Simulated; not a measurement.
Cr₂CdS₄ (spinel, Fd-3m) under volume change, r²SCAN (plane waves, PAW), cubic cell held fixed and atoms relaxed at each volume.

```
V (Å³/atom)  E − E(relaxed) (meV/atom)  P (GPa)  gap on the k-mesh (eV)
-----------  -------------------------  -------  ----------------------
17.674                            51.9    10.36                    0.99
18.257                            21.8     6.33                    1.11
18.840                             5.1     2.91                    1.22
19.422                             0.0     0.00                    1.31
20.005                             [?]      [?]                     [?]
20.588                             [?]      [?]                     [?]
21.170                            37.5    -6.35                    1.40
```

Fill in the missing entries.


- 20.005, E − E(relaxed) (meV/atom): 4.6
- 20.005, P (GPa): -2.47
- 20.005, gap on the k-mesh (eV): 1.39
- 20.588, E − E(relaxed) (meV/atom): 17.5
- 20.588, P (GPa): -4.57
- 20.588, gap on the k-mesh (eV): 1.45

What does a third-order Birch–Murnaghan fit give for V₀, B₀ and B′?

V₀ = 19.42 Å³/atom, B₀ = 89.1 GPa, B′ = 4.4.

The workflow started from an entry of the Crystallography Open Database (COD). Whether it is the stable phase at ambient conditions was not checked. Symmetry was held in the r²SCAN relaxation; whether a distortion lowers the energy is not shown. Magnetic state: ferromagnetic, chosen from 2 collinear starts compared on coarse meshes (ties went to the first, and starts can fall back to one state), not a proven ground state. Other orbital occupations within this spin state were not tried. No Hubbard U is applied. Scalar-relativistic: spin–orbit coupling is off unless named, which matters more the heavier the elements.

Potentials: the later of the program's two PAW sets.
